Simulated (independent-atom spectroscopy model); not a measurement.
CsLiCl₂: microprobe k-ratios

Material: CsLiCl₂, density 2.921 g/cm³ (from a DFT-relaxed cell). k-ratios are calculated against notional pure-element standards by Monte Carlo with 8000 tracks; absorption is included, secondary fluorescence is not, and H to Be give no line.

Beam 20 keV at normal incidence, take-off angle 40°.

| line | mass share (%) | k-ratio | k / mass fraction | escaping fraction | mean depth (nm) |
| --- | --- | --- | --- | --- | --- |
| Cs Lα | 63.1 | 0.556 | 0.88 | 0.85 | 880 |
| Cl Kα | 33.6 | 0.300 | 0.89 | 0.73 | 950 |

Run: 1.0 s of CPU time on 1 thread of Intel(R) Xeon(R) Processor @ 2.60GHz (shared host), peak memory 0.87 GiB. The time includes the standards where they had not yet been cached.
